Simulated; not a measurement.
## From formation energies to a reaction energy: In4Sb

Computed with DFT PBE, scalar-relativistic, plane waves, PAW. All cells share a 420 eV cutoff and Γ-centred k meshes spaced at most about 0.3 Å⁻¹ (about 0.25 or finer for metals, 2π included). No spin polarisation.

The zero of energy is the elements' standard structures at the same level; no fitted shifts are applied.

These are static total energies at zero pressure. These runs have no spin–orbit coupling, which can matter for Sb.

A trial structure of In4Sb (reached from: Hg4Pt type (Im-3m); relaxed: space group Im-3m (No. 229), a = 7.090 Å) has a formation energy of 0.281 eV/atom. At its composition the lowest mixture among the elements and 5 reference phases computed alike (others may be missing) consists of these:

| phase | source | ΔE_f (eV/atom) |
| --- | --- | --- |
| In (solid) | element | -0.002 |
| InSb (F-43m) | COD | -0.128 |

The lowest database cell of In (-0.002) lies slightly below the reference, hence the non-zero entry.

Question: Write the balanced decomposition and find its energy per atom, per formula unit and per mole of formula units.

Answer: Balancing In and Sb gives In4Sb → 3 In + InSb. The left side holds 5 atoms, and the products take 3/5 (In) and 2/5 (InSb) of them. The mixture therefore lies at 3/5 × (-0.002) + 2/5 × (-0.128) = -0.052 eV/atom. The reaction energy is -0.052 − (0.281) = -0.333 eV/atom. Times 5 atoms that is -1.665 eV per In4Sb, and times 96.485 it is -161 kJ per mole of In4Sb. Decomposition is downhill, so the trial structure is unstable against this mixture.
